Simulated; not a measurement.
Relaxed-ion elastic tensor of NiO (nearly rock salt, R-3m) in GPa (Voigt order), plane-wave PAW PBEsol; density 7.09 g/cm³, 8.75 Å³ per atom.

```
  322    166    185   34.7    0.0    0.0
  166    322    185  -34.7    0.0    0.0
  185    185    286    0.0    0.0    0.0
 34.7  -34.7    0.0    102    0.0    0.0
  0.0    0.0    0.0    0.0    102   34.7
  0.0    0.0    0.0    0.0   34.7   78.1
```

Q: Is the crystal mechanically stable?

A: Yes: the smallest eigenvalue of C is 53.3 GPa.

Q: Work out the Voigt, Reuss and Hill averages.

A: K_V = 223, K_R = 222, K_H = 222; G_V = 82.6, G_R = 69.3, G_H = 75.9 GPa.

Q: Give Young's modulus, Poisson's ratio, Pugh's ratio and the universal anisotropy index.

A: E = 9KG/(3K + G) = 205 GPa; ν = 0.35; K/G = 2.93 (ductile by the Pugh limit of 1.75); A_U = 5G_V/G_R + K_V/K_R − 6 = 0.96.

Q: Estimate the sound speeds and the Debye temperature.

A: v_l = √((K + 4G/3)/ρ) = 6760 m/s, v_t = √(G/ρ) = 3270 m/s, mean 3680 m/s; Θ = (h/k)(3n/4πV)^(1/3) v_m = 531 K.

The cell lies within 0.08 Å of space group Fm-3m (rock salt), so the lower symmetry may be a remainder of the relaxation or due to the spin order. The PBEsol relaxation kept the symmetry of its start, as lowered by the spin order. Magnetic state: antiferromagnetic, chosen from 3 collinear starts compared on coarse meshes (ties went to the first, and starts can fall back to one state), not a proven ground state. Textbook magnetic order: antiferromagnetic. No Hubbard U is applied.

Potentials: the earlier of the program's two PAW sets. The files were generated under PBE; for other functionals the program regenerates the frozen cores, and for LDA and PBEsol the local potential too.
